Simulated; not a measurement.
ZrSe2 (CdI2 type)

```yaml
crystal:
  lattice:
    - [3.78852, 0.00000, 0.00000]
    - [-1.89426, 3.28095, 0.00000]
    - [0.00000, 0.00000, 6.18210]
  atoms:
    - { symbol: Zr, position: [0.00000, 0.00000, 0.00000] }
    - { symbol: Se, position: [0.33333, 0.66667, 0.25371] }
    - { symbol: Se, position: [0.66667, 0.33333, 0.74629] }
```

In this cell atom 3 (Se, nearest neighbour Zr at 2.692 Å; its periodic images, 3.8 Å or more away, move with it) is moved by s along Cartesian [110], unit vector (0.707, 0.707, 0.000); all other atoms and the cell stay fixed.

Calculation: r2SCAN+rVV10 (plane waves to 500 eV, PAW, scalar-relativistic). k mesh 8×8×5 (Γ-centred), Fermi-Dirac smearing 0.05 eV. F∥ is the force on the atom along that direction. ZrSe2 is run without spin polarisation. ZrSe2 was relaxed with its symmetry unable to fall.

```tsv
s (Å)	F∥ (eV/Å)
-0.540	3.487
-0.432	2.513
-0.324	1.696
-0.216	1.019
-0.108	0.461
0.000	0.000
0.108	-0.388
0.216	-0.723
0.324	-1.017
0.432	-1.273
0.540	-1.490
```

Task: What is the force constant k = d²E/ds² of this move at s = 0?

Result: 3.89 eV/Å². The forces along the line at the two nearest points give (0.461 − (-0.388)) / (2·0.108) = 3.93 eV/Å²; the next pair corrects for the finite step.

(A displaced cell: forces are minus the slopes of the energy, force constants its curvatures, and phonons follow from these.)
